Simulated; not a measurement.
Consider the following.

NiO:
```
CELL_PARAMETERS angstrom
      1.46188     0.84401     4.72557
     -1.46188     0.84401     4.72557
      0.00000    -1.68803     4.72557
ATOMIC_POSITIONS crystal
  Ni 0.00000 0.00000 0.00000
  O  0.75000 0.75000 0.75000
  Ni 0.50000 0.50000 0.50000
  O  0.25000 0.25000 0.25000
```
The run is spin-polarised; directions of the spins, atom by atom: ↑ 0 ↓ 0.

This is the PBEsol-relaxed structure. Cartesian axes are those of the cell as given.

Problem. All from PBEsol in a plane-wave PAW code, unless another level is named. Estimate the electron effective mass.

Solution. 0.90 mₑ (isotropic).

Problem. Next, the formation energy from the elements (no fitted shifts)?

Solution. -0.60 eV/atom.

Problem. Next, the hole effective mass?

Solution. 0.48, 0.94, 7.5 mₑ (principal values).

Problem. Next, the band gap?

Solution. 0.73 eV (indirect).

Problem. Give the conduction-band minimum.

Solution. off the standard path, at k = (0.258, 0.258, 0.479) in fractions of the reciprocal vectors.

Space group R-3m (nearly rock salt). The cell lies within 0.08 Å of space group Fm-3m (rock salt), so the lower symmetry may be a remainder of the relaxation or due to the spin order. The PBEsol relaxation kept the symmetry of its start, as lowered by the spin order. The final state is antiferromagnetic, chosen from 5 collinear starts compared on coarse meshes (ties went to the first, and starts can fall back to one state), not a proven ground state. Textbook magnetic order: antiferromagnetic. No Hubbard U is applied. The references are the lowest solids computed at this level, not always the standard phases (solids in place of the gases).

Potentials: the earlier of the program's two PAW sets. The files were generated under PBE; for other functionals the program regenerates the frozen cores, and for LDA and PBEsol the local potential too.
